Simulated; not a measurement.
Consider the following.

Mg$_{2}$Si (antifluorite type, space group Fm-3m)

```xyz
3
Lattice="0.0000 3.1630 3.1630 3.1630 0.0000 3.1630 3.1630 3.1630 0.0000" Properties=species:S:1:pos:R:3 pbc="T T T"
Si     0.0000     0.0000     0.0000
Mg     1.5815     1.5815     1.5815
Mg     4.7445     4.7445     4.7445
```

Scan: atom 2 (Mg, nearest neighbour Si at 2.739 Å; its periodic images, 4.5 Å or more away, move with it) is displaced along Cartesian [110], direction (0.707, 0.707, 0.000) in Cartesian axes, by s. The other atoms stay.

These are PBEsol (plane waves to 420 eV, PAW, scalar-relativistic) values and carry that method's errors. k mesh 7×7×7 (Γ-centred), Fermi-Dirac smearing 0.05 eV. The energy includes the smearing's −TS. As the smearing reaches across the gap at some points, energies and forces of such displacements shift with the k mesh and the smearing. Mg2Si was relaxed with its symmetry unable to fall. ΔE is measured from the undisplaced structure.

The scan covers s from -0.550 to 0.550 Å in 11 points.

### Question
Is the energy the same for equal positive and negative displacements?

### Answer
Even: the same for both signs. With its periodic images moving along, the atom's site symmetry in this cell is -43m.

### Question
What force acts on the atom along the line at s = -0.550 Å?

### Answer
2.75 eV/Å.

### Question
What is the force constant k = d²E/ds² of this move at s = 0?

### Answer
4.28 eV/Å².

(For displaced atoms, the force is minus the slope of the energy, and its curvature is a force constant, which sets phonon frequencies.)
